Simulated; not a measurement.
TiAl3-type RaGe₃

Level of theory: DFT, PBE, scalar-relativistic, no spin polarisation; plane waves to 600 eV with PAW datasets, Γ-centred 10×10×10 mesh, 0.05 eV Gaussian smearing. The datasets are the program's generated set soft_2.

```cif
data_structure
_symmetry_space_group_name_H-M 'I4/mmm'
_symmetry_Int_Tables_number 139
_cell_length_a 4.8315
_cell_length_b 4.8315
_cell_length_c 9.2421
_cell_angle_alpha 90.000
_cell_angle_beta 90.000
_cell_angle_gamma 90.000
_cell_volume 215.74
loop_
_atom_site_label
_atom_site_type_symbol
_atom_site_symmetry_multiplicity
_atom_site_Wyckoff_symbol
_atom_site_fract_x
_atom_site_fract_y
_atom_site_fract_z
_atom_site_occupancy
Ra1 Ra 2 a 0.00000 0.00000 0.00000 1
Ge1 Ge 2 b 0.50000 0.50000 0.00000 1
Ge2 Ge 4 d 0.00000 0.50000 0.25000 1
```

The start was a prototype's sites filled with these elements, not a measured cell.

The cell above was scaled in volume, and shape and atoms were relaxed at each volume within its symmetry. Energies are counted from the cell above.

Cell and atoms are those of this level's equilibrium.

| V (Å³/atom) | ΔE (meV/atom) | P from the stress (GPa) |
| --- | --- | --- |
| 25.484 | 11.21 | 2.54 |
| 25.889 | 5.78 | 1.78 |
| 26.428 | 1.39 | 0.85 |
| 26.967 | 0.00 | 0.00 |
| 27.507 | 1.30 | -0.76 |
| 28.046 | 5.02 | -1.44 |
| 28.855 | 14.60 | -2.33 |
| 29.664 | 28.39 | -3.10 |

Question: Do the energies and the pressures agree? Compare −ΔE/ΔV between neighbouring points (1 meV/Å³ = 0.1602 GPa) with the mean of their pressures.

Answer: 
```csv
interval (Å³/atom),−ΔE/ΔV (GPa),mean P (GPa)
25.48 to 25.89,2.2,2.2
25.89 to 26.43,1.3,1.3
26.43 to 26.97,0.4,0.4
26.97 to 27.51,-0.4,-0.4
27.51 to 28.05,-1.1,-1.1
28.05 to 28.86,-1.9,-1.9
28.86 to 29.66,-2.7,-2.7
```
They differ by 0.02 GPa at most.

Question: What do the two routes give for V0, B0 and B0′?

Answer: A third-order Birch–Murnaghan fit of the energies: V0 = 26.97 Å³/atom, B0 = 40 GPa, B0′ = 4.3. A polynomial of P in ln V, with B = −dP/d ln V at P = 0: V0 = 26.97 Å³/atom, B0 = 40 GPa, B0′ = 4.3.

B0·V0 = 39.9 GPa × 26.97 Å³ = 6.71 eV/atom sets the scale: near the minimum ΔE ≈ ½ B0 V0 x², with x = V/V0 − 1, and a pressure of 0.4 GPa squeezes the volume by about 1 %. At the ends of the curve: x = −5.5 % predicts 10.2 meV/atom and the run gives 11.2; x = +10.0 % predicts 33.6 meV/atom and the run gives 28.4. The lopsidedness is anharmonic: atoms resist being pushed together more than being pulled apart.

For elements this heavy, spin–orbit coupling would shift levels and gaps; it isn't included here. A displaced or strained copy of the relaxed cell lay 1.1 meV/atom lower, so the structure isn't a true minimum at this level, unless the mesh, which matters in a metal, makes it so.

Wall times with 4 atoms in the input, where recorded: PBE fixed-volume relaxation (7 runs), 43 to 59 s each; PBE single point (2 runs), 41 s to 1.7 min each. They ran on 2 threads of Arm Neoverse V1. Launch command: `dft run input.yaml --threads 2 --pin off --max-ram 3072MiB --backend cpu --events-out ev --progress --plain --runs-dir out`. Each time covers all that its run computed. The hosts were shared, and the program was a development build.
